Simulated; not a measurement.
Data:

AlH3:
```xyz
8
Lattice="2.1720 1.2540 3.9243 -2.1720 1.2540 3.9243 0.0000 -2.5080 3.9243" Properties=species:S:1:pos:R:3 pbc="T T T"
Al     0.0000     0.0000     5.8864
Al     0.0000     0.0000     0.0000
H     -0.7545     1.2012     4.9054
H      0.7545    -1.2012     6.8675
H     -0.6631    -1.2540     4.9054
H      0.6631     1.2540     6.8675
H      1.4175     0.0528     4.9054
H     -1.4175    -0.0528     6.8675
```

This is the PBEsol-relaxed structure. x, y and z are the axes in which the lattice vectors are written.

Problem. All from PBEsol in a plane-wave PAW code, unless another level is named. Estimate the Poisson's ratio.

Solution. 0.05.

Problem. And the elastic constants (relaxed ions, GPa)?

Solution. C11 = 86.5, C12 = -9.7, C13 = 19.2, C14 = -17.4, C33 = 123, C44 = 57.2.

Space group R-3c. The first step of the workflow began from a Materials Project structure, measured or hypothetical; the Crystallography Open Database files this formula in space group No. 167, but the cells were not matched. Its standing as an ambient phase is unchecked. The PBEsol relaxation kept the symmetry of its start; its stability against distortions is not shown here.

Potentials: the later of the program's two PAW sets.
